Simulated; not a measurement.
Mo₂CO₂:
```
CELL_PARAMETERS angstrom
      2.85837     0.00000     0.00000
     -1.42918     2.47542     0.00000
      0.00000     0.00000    37.00000
ATOMIC_POSITIONS crystal
  O  0.00000 0.00000 0.43031
  Mo 0.66667 0.33333 0.46288
  C  0.00000 0.00000 0.50000
  Mo 0.33333 0.66667 0.53712
  O  0.00000 0.00000 0.56969
```
Free-standing layer in the xy plane with vacuum along z and no interaction between images.

Relaxed with r²SCAN+D4. Special points in fractions of this cell's reciprocal vectors: Γ (0.000, 0.000, 0.000); M (0.500, 0.000, 0.000); K (0.333, 0.333, 0.000).

Task: List the band energies nearest the Fermi level at these points for r²SCAN+D4 in a plane-wave PAW code.

Result: In eV from the Fermi level; about four levels below and three above (degenerate sets whole), none deeper than 8.9 eV; points with the same levels are listed once.

```json
[
 {"k": "Γ", "below": "-1.76 -0.16 -0.10 -0.10", "above": "1.52 2.42 2.42"},
 {"k": "M", "below": "-4.37 -2.25 -2.12 -1.44", "above": "0.25 2.45 2.67"},
 {"k": "K", "below": "-3.76 -3.76 -3.27 -0.60 -0.60", "above": "1.76 1.76 3.87"}
]
```

Space group P-3m1 (M2XT2 MXene (hcp sites)-type). The layer was typed in or built on a layer type; whether it exists free-standing was not checked. Symmetry was held in the r²SCAN+D4 relaxation; whether a distortion lowers the energy is not shown. The run is not spin-polarised. No Hubbard U is applied. Spin–orbit coupling is left out wherever it is not named.

Potentials: the later of the program's two PAW sets.
